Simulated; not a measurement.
CsCl:
```yaml
crystal:
  lattice:
    - [0.00000, 3.52006, 3.52006]
    - [3.52006, 0.00000, 3.52006]
    - [3.52006, 3.52006, 0.00000]
  atoms:
    - { symbol: Cs, position: [0.00000, 0.00000, 0.00000] }
    - { symbol: Cl, position: [0.50000, 0.50000, 0.50000] }
```

Relaxed with HSE06. Special points in fractions of this cell's reciprocal vectors: Γ (0.000, 0.000, 0.000); X (0.500, 0.000, 0.500); U (0.625, 0.250, 0.625); K (0.375, 0.375, 0.750); L (0.500, 0.500, 0.500); W (0.500, 0.250, 0.750).

Q: List the band energies nearest the valence-band maximum at these points for HSE06 (plane waves, PAW).

A: In eV from the valence-band maximum; about four levels below and three above (degenerate sets whole), none deeper than 8.9 eV; points with the same levels are listed once.

| k | below | above |
|---|---|---|
| Γ | -5.86 -5.86 -5.86 -0.02 -0.02 -0.02 | 6.13 8.36 8.36 8.36 |
| X | -6.03 -6.03 -0.01 0.00 0.00 | 6.76 8.68 10.38 |
| U | -5.97 -0.26 -0.17 -0.02 | 7.46 9.20 9.43 |
| L | -5.86 -5.86 -0.63 -0.36 -0.36 | 8.22 8.98 10.12 10.12 |
| W | -5.88 -0.40 -0.02 -0.02 | 8.14 8.14 9.43 |

Space group Fm-3m (rock salt). The workflow started from a Materials Project entry (that database holds measured and hypothetical structures alike); the Crystallography Open Database files this formula in space group No. 225, but the cells were not matched. It is not the phase usual at ambient conditions (space group No. 221). The cell was relaxed with HSE06 under the symmetry of its start; its stability against distortions is not shown here. The hybrid was solved on a coarse mesh, the path and, where they were found, the r²SCAN edge points; its band edges are the extreme levels among these. Scalar-relativistic: spin–orbit coupling is off unless named, which matters more the heavier the elements.

Potentials: the earlier of the program's two PAW sets.
